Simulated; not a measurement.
RbH:
Space group Fm-3m (No. 225); a = 5.9256 Å, b = 5.9256 Å, c = 5.9256 Å, α = 90.00°, β = 90.00°, γ = 90.00°

```csv
atom,site,symmetry,x,y,z
Rb,4b,m-3m,0.5000,0.5000,0.5000
H,4a,m-3m,0.0000,0.0000,0.0000
```
(The calculation used a cell of 2 atoms; values per cell refer to that cell.)

A property workflow with PBEsol in a plane-wave PAW code, all on one shared machine, so costs are rough. They are CPU times relative to one bare SCF run on the 8×8×8 mesh; the meshes differ slightly between steps, as listed.

| step | k-mesh, cutoff | relative cost |
|---|---|---|
| first relaxation (coarse mesh) | 7×7×7, 420 eV | ___ |
| final relaxation | 8×8×8, 420 eV | 2 |
| SCF, bands and DOS | 8×8×8, 420 eV | 6 |
| effective masses | 8×8×8, 420 eV | 1 |
| optical spectrum (independent particles) | 7×7×7, 420 eV | ___ |
| SCF and bands with spin–orbit coupling | 7×7×7, 420 eV | 20 |
| HSE06 SCF and levels | 6×6×6, 420 eV | 40 |
| elastic tensor (finite strains) | 8×8×8, 420 eV | 8 |
| ε∞ and Born charges (DFPT) | 8×8×8, 420 eV | 20 |
| Bader charges | 8×8×8, 420 eV | ___ |
| six volumes for the equation of state | 8×8×8, 420 eV | 6 |

Q: Estimate the withheld costs.

A: 
- Bader charges, relative cost: 10
- optical spectrum (independent particles), relative cost: 6
- first relaxation (coarse mesh), relative cost: 4

What the dearer levels buy for the gap:

| level | k-mesh, cutoff | gap (eV) | cost per irreducible k-point (with the extra band points) |
|---|---|---|---|
| PBEsol | 8×8×8, 420 eV | 2.69 | 1 |
| PBEsol + spin–orbit | 7×7×7, 420 eV | 2.69 | 20 |
| HSE06 | 6×6×6, 420 eV | 3.90 | 80 |

Two routes to the bulk modulus. The equation of state gives 12.4 GPa at cost 6; the elastic tensor gives K_Reuss = 12.4 GPa at cost 8, with the shear constants besides. The costs lie within a factor of two. The moduli differ by 0.3 %.

Two routes to ε∞ (mean of the diagonal, meshes as listed). Independent particles give 3.11 at cost 6; DFPT with local fields gives 2.96 at cost 20 (that run also yields Born charges).

The workflow started from a Materials Project entry (that database holds measured and hypothetical structures alike); the Crystallography Open Database files this formula in space group No. 225, but the cells were not matched. Whether it is the stable phase at ambient conditions was not checked. The cell was relaxed with PBEsol under the symmetry of its start; whether a distortion lowers the energy is not shown. Scalar-relativistic: spin–orbit coupling is off unless named, which matters more the heavier the elements.

Potentials: the later of the program's two PAW sets.
